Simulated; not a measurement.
Problem. NbN (NiAs type, space group No. 194) is relaxed with plane-wave PAW PBE. What lattice parameters of the conventional cell result?

Solution. a = 2.934 Å, c = 5.861 Å.

Problem. Is it a metal or does it have a gap at this level?

Solution. No gap at this level.

Space group P6_3/mmc (NiAs type). The first step of the workflow began from a Materials Project structure, measured or hypothetical; the Crystallography Open Database files this formula in space group No. 194, but the cells were not matched. It is not the phase usual at ambient conditions (space group No. 225). Symmetry was held in the PBE relaxation; whether a distortion lowers the energy is not shown. The run is not spin-polarised. Scalar-relativistic: spin–orbit coupling is off unless named, which matters more the heavier the elements.

Potentials: the later of the program's two PAW sets.
